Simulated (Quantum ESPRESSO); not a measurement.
```
CELL_PARAMETERS angstrom
      3.78100     0.00000     0.00000
      0.00000     3.78100     0.00000
      0.00000     0.00000     5.42658
ATOMIC_POSITIONS crystal
  Na 0.00000 0.00000 0.00000
  Y  0.50000 0.50000 0.50000
  F  0.50000 0.00000 0.73387
  F  0.50000 0.00000 0.26613
  F  0.00000 0.50000 0.73387
  F  0.00000 0.50000 0.26613
```
The geometry is a computed Materials Project entry, not a measured one. It is NaYF4 in P4/mmm; whether this form has been observed was not checked. Stability against distortions was not tested. The run has no spin polarisation.

With PBE (a modified build of Quantum ESPRESSO; gradients by PAW reconstruction on its ground state; JTH PAW datasets, 30 Ha):

```
quantity        PBE
------------  -----
Vzz F (a.u.)  0.271
```

Cores are frozen. Against all-electron runs on small test molecules, this scheme's |Vzz| missed by −6 to +4 % (−29 % in KF) on F. Na, Y had no test against all-electron runs.

Question: What does the LDA, on its own JTH datasets and the same geometry, give?

Answer: 
```csv
quantity,LDA,LDA − PBE
Vzz F (a.u.),0.259,-0.011
```

As single numbers, gradients under 0.02 a.u. lie near what cutoff and mesh leave (some 0.003 a.u. in our sweeps).
